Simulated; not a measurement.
Given:

LiNbO$_{3}$:
```yaml
crystal:
  lattice:
    - [2.56866, 1.48302, 4.62883]
    - [-2.56866, 1.48302, 4.62883]
    - [0.00000, -2.96604, 4.62883]
  atoms:
    - { symbol: Li, position: [0.70223, 0.70223, 0.70223] }
    - { symbol: Li, position: [0.20223, 0.20223, 0.20223] }
    - { symbol: Nb, position: [0.98413, 0.98413, 0.98413] }
    - { symbol: Nb, position: [0.48413, 0.48413, 0.48413] }
    - { symbol: O, position: [0.62222, 0.87650, 0.26463] }
    - { symbol: O, position: [0.87650, 0.26463, 0.62222] }
    - { symbol: O, position: [0.26463, 0.62222, 0.87650] }
    - { symbol: O, position: [0.76463, 0.37650, 0.12222] }
    - { symbol: O, position: [0.37650, 0.12222, 0.76463] }
    - { symbol: O, position: [0.12222, 0.76463, 0.37650] }
```

This is the r²SCAN-relaxed structure.

All from the unnamed program at the r²SCAN level (PAW), unless another level is named. Estimate the Bader charges.

Li +0.91, Nb +2.87, O -1.26 e.

Space group R3c. The cell was relaxed with r²SCAN under the symmetry of its start. No spin polarisation was allowed.

Potentials: the later of the program's two PAW sets.
